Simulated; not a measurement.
YOF:
```xyz
6
Lattice="1.8871 1.0895 6.2730 -1.8871 1.0895 6.2730 0.0000 -2.1790 6.2730" Properties=species:S:1:pos:R:3 pbc="T T T"
Y      0.0000     0.0000    13.9499
Y      0.0000     0.0000     4.8692
O      0.0000     0.0000    11.6966
O      0.0000     0.0000     7.1225
F      0.0000     0.0000     2.4493
F      0.0000     0.0000    16.3698
```

Relaxed with PBEsol.

Problem. Give the optical modes at the zone centre with their infrared activity from DFPT, plane-wave PAW PBEsol.

Solution. Transverse frequencies, without the LO–TO term; a row sums one degenerate level.

```tsv
ω (cm⁻¹)	degeneracy	IR ((D/Å)²/amu)	activity	symmetry
135	2	0.00	IR-inactive	Eg
227	2	27.08	IR	Eu
233	1	0.00	IR-inactive	A1g
239	1	17.89	IR	A2u
301	2	0.00	IR-inactive	Eg
353	1	0.00	IR-inactive	A1g
412	2	30.31	IR	Eu
460	2	0.00	IR-inactive	Eg
469	1	0.00	IR-inactive	A1g
482	1	5.41	IR	A2u
```

Problem. How high does the top mode go among those that the LO–TO term moves?

Solution. 592 cm⁻¹ for q along x, 592 cm⁻¹ for q along y, 575 cm⁻¹ for q along z.

Space group R-3m. The workflow started from a Materials Project entry (that database holds measured and hypothetical structures alike); the Crystallography Open Database files this formula in space group No. 166, but the cells were not matched. Whether it is the stable phase at ambient conditions was not checked. The cell was relaxed with PBEsol under the symmetry of its start; whether a distortion lowers the energy is not shown. The run is not spin-polarised.

Potentials: the earlier of the program's two PAW sets. The files were generated under PBE; for other functionals the program regenerates the frozen cores, and for LDA and PBEsol the local potential too.
